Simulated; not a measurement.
HfGeO:
```
HfGeO
1.0
    3.38269     0.00000     0.00000
    0.00000     3.38269     0.00000
    0.00000     0.00000     7.14813
Hf Ge O
2 2 2
Direct
  0.00000   0.50000   0.68756
  0.50000   0.00000   0.31244
  0.00000   0.00000   0.00000
  0.50000   0.50000   0.00000
  0.50000   0.00000   0.60795
  0.00000   0.50000   0.39205
```

Relaxed with PBEsol. Special points in fractions of this cell's reciprocal vectors: Γ (0.000, 0.000, 0.000); X (0.000, 0.500, 0.000); M (0.500, 0.500, 0.000); Z (0.000, 0.000, 0.500); R (0.000, 0.500, 0.500); A (0.500, 0.500, 0.500).

List the band energies nearest the Fermi level at these points for PBEsol (plane waves, PAW).

In eV from the Fermi level; about four levels below and three above (degenerate sets whole), none deeper than 8.9 eV; points with the same levels are listed once. The Fermi level is sensitive to the k-mesh (17.96 eV on the run's 12×12×6 mesh, 17.90 eV on 18×18×9), so it is not settled on which side of it the pair at −0.02 eV at R lies.

```
k                    below                above
-  -----------------------  -------------------
Γ  -3.26 -3.26 -2.38 -0.78  0.20 0.30 1.46 1.46
X  -2.48 -2.48 -0.34 -0.34  0.09 0.09 2.35 2.35
M  -5.31 -5.31 -2.76 -2.76  1.84 1.84 1.87 1.87
Z  -3.36 -3.19 -3.19 -3.15       0.13 0.24 1.02
R  -3.51 -3.51 -0.02 -0.02  0.48 0.48 2.26 2.26
A  -5.13 -5.13 -3.16 -3.16  0.87 0.87 2.59 2.59
```

Space group P4/nmm. The start of the workflow was typed in or built on a structure type; neither database checked (COD, Materials Project) lists it. Its standing as an ambient phase is unchecked. The PBEsol relaxation kept the symmetry of its start; whether a distortion lowers the energy is not shown. The run is not spin-polarised. The volume moved by -16 % from the start of the relaxation. Scalar-relativistic: spin–orbit coupling is off unless named, which matters more the heavier the elements.

Potentials: the earlier of the program's two PAW sets. The files were generated under PBE; for other functionals the program regenerates the frozen cores, and for LDA and PBEsol the local potential too.
